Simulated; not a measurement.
In r²SCAN in a plane-wave PAW code, ZnS in the hexagonal phase (P6_3mc; Pearson symbol hP16) relaxes to a = 3.810 Å, c = 24.912 Å. Zn on 2b has 4 nearest neighbours from 2.33 Å (tetrahedral); Zn on 2b has 4 nearest neighbours from 2.33 Å (tetrahedral); Zn on 2a has 4 nearest neighbours from 2.33 Å (tetrahedral); Zn on 2b has 4 nearest neighbours from 2.33 Å (tetrahedral). Its formation energy from the elements is -0.98 eV/atom, with no fitted shifts.

It is gapped at this level: 2.72 eV (direct). The valence maximum lies at Γ and the conduction minimum at Γ. The screened hybrid HSE06 puts the gap at 3.39 eV. The electron mass is 0.19 mₑ (isotropic).

The bulk modulus is 78.5 GPa. Bader charges are Zn +0.96 to +0.97, S -0.97 to -0.96 e.

The first step of the workflow began from a Materials Project structure, measured or hypothetical. Its sites differ from those of the usual phase in this space group: another stacking or structure type. Symmetry was held in the r²SCAN relaxation; whether a distortion lowers the energy is not shown. The references are the lowest solids computed at this level, not always the standard phases.

Potentials: the later of the program's two PAW sets.
